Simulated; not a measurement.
ScB2 (MoSi2 or CaC2 type), relaxed and computed with several functionals (plane waves, PAW).

| functional | a (Å) | c (Å) | V (Å³/atom) | ΔH_f (eV/atom) | B₀ by P(V) fit (GPa) |
|---|---|---|---|---|---|
| PBEsol | 2.659 | 8.555 | 10.08 | 0.38 | 149 |
| PBE | (withheld) | (withheld) | (withheld) | (withheld) | (withheld) |
| r²SCAN | 2.687 | 8.605 | 10.35 | 0.46 | 142 |

Task: Some entries are withheld; supply them.

Result: 
- PBE, a (Å): 2.689
- PBE, c (Å): 8.607
- PBE, V (Å³/atom): 10.37
- PBE, ΔH_f (eV/atom): 0.45
- PBE, B₀ by P(V) fit (GPa): 140

Constructed cells (a structure type filled with these elements, in neither database checked): ScB2, MoSi2 or CaC2 type. Unstable at this level: ScB2, MoSi2 or CaC2 type with PBEsol. All cells were relaxed under the symmetry of their starts (and spin orders); stability against distortions was not tested throughout. Rows with no word on spin ran without spin polarisation.

Potentials: the earlier of the program's two PAW sets. The files were generated under PBE; for other functionals the program regenerates the frozen cores, and for LDA and PBEsol the local potential too.

The program is a plane-wave DFT code.

Formation energies count from the lowest solids of the elements computed at the same level, not from gases.
